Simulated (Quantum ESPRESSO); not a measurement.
Quadrupole interaction in BaHCl (changed cell)

```
CELL_PARAMETERS angstrom
      4.42150     0.00000     0.00000
      0.00000     4.42150     0.00000
      0.00000     0.00000     7.26852
ATOMIC_POSITIONS crystal
  Ba 0.00000 0.50000 0.78632
  Ba 0.50000 0.00000 0.21368
  H  0.50000 0.50000 0.00000
  H  0.00000 0.00000 0.00000
  Cl 0.50000 0.00000 0.65365
  Cl 0.00000 0.50000 0.34635
```
The cell was made here from a computed Materials Project entry: Ba1 and its equivalents moved by 0.04 Å along (0.00, 0.00, -1.00), space group kept. The parent is BaHCl in P4/nmm; whether this form has been observed was not checked. Stability against distortions was not tested.

Computed: field gradients by the PAW reconstruction of the field gradient on a scalar-relativistic PBE ground state (a modified build of Quantum ESPRESSO, JTH datasets), 30 Ha, k-mesh 5×5×3 through Γ.

```csv
site,site symmetry,Vzz (10²¹ V/m²),η_Q,∣C_Q∣ (MHz)
"Ba (atoms 1, 2)",4mm,-0.78,0.00,4.63 (¹³⁷Ba)
"H (atoms 3, 4)",-4m2,under 0.2,–,under 0.013 (²H)
"Cl (atoms 5, 6)",4mm,-1.21,0.00,2.39 (³⁵Cl)
```

Quadrupole moments taken as inputs (sizes, barn, from the tables of PySCF and pymatgen): ¹³⁷Ba 0.245, ²H 0.00286, ³⁵Cl 0.0817.

Convention: |Vzz| is the largest principal value, η_Q = (Vxx − Vyy)/Vzz, |C_Q| = |eQVzz/h|. Cores are frozen. Against all-electron runs on small test molecules, this scheme's |Vzz| missed by −3 to −9 % on Cl. Ba had no test against all-electron runs. Spin–orbit coupling is left out, a limit on Ba.
